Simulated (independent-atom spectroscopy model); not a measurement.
## X-ray reflectivity of HfO₂ / Co / Cu / Si

Model calculation of the specular X-ray reflectivity by Parratt recursion with Névot-Croce roughness and Henke factors; no beam divergence or background; θ is the grazing angle of incidence, not 2θ. Photon energy 6930.3 eV; layers from the top.

```tsv
layer	density (g/cm³)	thickness (nm)	roughness of its top (nm)
HfO₂	9.29	7.94	0.98
Co	8.27	2.63	0.75
Cu	8.39	9.59	0.25
Si	2.33	substrate	0.85
```

```tsv
θ (°)	log₁₀ R
0.1	-0.02
0.15	-0.03
0.2	-0.04
0.25	-0.05
0.3	-0.06
0.35	-0.09
0.4	-0.13
0.45	-0.27
0.5	-1.14
0.55	-1.04
0.6	-1.06
0.65	-1.75
0.7	-2.32
0.75	-1.84
0.8	-1.99
0.85	-2.73
0.9	-3.45
0.95	-2.58
1	-2.54
1.05	-2.92
1.1	-3.93
1.15	-3.53
1.2	-3.19
1.25	-3.31
1.3	-3.86
1.35	-7.18
1.4	-4.14
1.45	-3.89
1.5	-4.08
1.55	-4.76
1.6	-5.95
1.65	-4.75
1.7	-4.60
1.75	-4.87
1.8	-5.71
1.85	-6.07
1.9	-5.30
1.95	-5.20
2	-5.42
2.05	-6.01
```

The reflectivity stays below one half from 0.5° on. Away from its ends the grid shows 7 minima deeper than 0.02 in log₁₀ R, and log₁₀ R is -6.0 at 2.05°.
